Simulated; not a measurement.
Start of a relaxation, Ru put at a bridge Co-Co site (TiCo3, Pm-3m (No. 221), (1 0 0) face):

```xyz
15
Lattice="3.6047 0.0000 0.0000 0.0000 3.6047 0.0000 0.0000 0.0000 29.8142" Properties=species:S:1:pos:R:3 pbc="T T T"
Co    0.0000    1.8024    8.5000
Co    1.8024    0.0000    8.5000
Ti    0.0000    0.0000   10.3024
Co    1.8024    1.8024   10.3024
Co    0.0000    1.8024   12.1047
Co    1.8024    0.0000   12.1047
Ti    0.0000    0.0000   13.9119
Co    1.8024    1.8024   13.9104
Co    0.0000    1.8024   15.7157
Co    1.8024    0.0000   15.7157
Ti    0.0000    0.0000   17.4588
Co    1.8024    1.8024   17.5679
Co    0.0000    1.8024   19.2894
Co    1.8024    0.0000   19.2894
Ru    2.7036    2.7036   21.7094
```

Theory: DFT PBE, scalar-relativistic, plane waves, PAW. Plane waves to 420 eV, a k mesh through Γ of 8×8×1 on the computed 15-atom cell and Gaussian smearing (0.10 eV); collinear spin. A dipole correction removes the field between periodic images along c.

Atoms 1, 2, 3, 4, 5, 6 (counted from 1) are held. The cell is fixed. Force threshold 0.03 eV/Å.

Q: Where does it end?

A: The energy falls by 1.850 eV in 12 steps, to:

```
CELL_PARAMETERS angstrom
3.60473 0.00000 0.00000
0.00000 3.60473 0.00000
0.00000 0.00000 29.81420
ATOMIC_POSITIONS crystal
Co 0.00000 0.50000 0.28510
Co 0.50000 0.00000 0.28510
Ti 0.00000 0.00000 0.34555
Co 0.50000 0.50000 0.34555
Co 0.00000 0.50000 0.40601
Co 0.50000 0.00000 0.40601
Ti 0.99918 0.99918 0.46660
Co 0.49926 0.49926 0.46645
Co 0.99988 0.49983 0.52659
Co 0.49983 0.99988 0.52659
Ti 0.00022 0.00022 0.58643
Co 0.50058 0.50058 0.58578
Co 0.00078 0.50031 0.64908
Co 0.50031 0.00078 0.64908
Ru 0.50065 0.50065 0.70082
```

The end is the local minimum or symmetric point that this start leads to.

Cost: 1 run of about 61 core-minutes, on Intel Xeon Platinum 8375C (Ice Lake) (shared hosts).